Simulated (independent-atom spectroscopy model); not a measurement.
# Ion backscattering of Y₃MnAlS₇

Material: Y₃MnAlS₇, density 3.806 g/cm³ (from a DFT-relaxed cell). Calculated for a thin film: kinematic factor at the mean atomic weight, Rutherford cross section in the laboratory frame with L'Ecuyer screening, area = atoms × cross section. Energy loss, isotope splitting and nuclear resonances are left out, resolution is ideal, and atoms about as light as the ion give no peak.

Conditions: 2 MeV ⁴He ions, scattering angle 170°.

```csv
energy (keV),assignment,relative intensity,kinematic factor,cross section (b/sr)
1105,Al,3.6,0.5525,0.212
1215,S,38.4,0.6076,0.326
1497,Mn,13.6,0.7485,0.811
1672,Y,100.0,0.8362,1.98
```

Q: How do the shares of the listed intensity compare with the atomic fractions?

A: Y: 64.3 % of the intensity, 25.0 % of the atoms; S: 24.7 % of the intensity, 58.3 % of the atoms; Mn: 8.8 % of the intensity, 8.3 % of the atoms; Al: 2.3 % of the intensity, 8.3 % of the atoms. The Rutherford cross section grows roughly as Z².
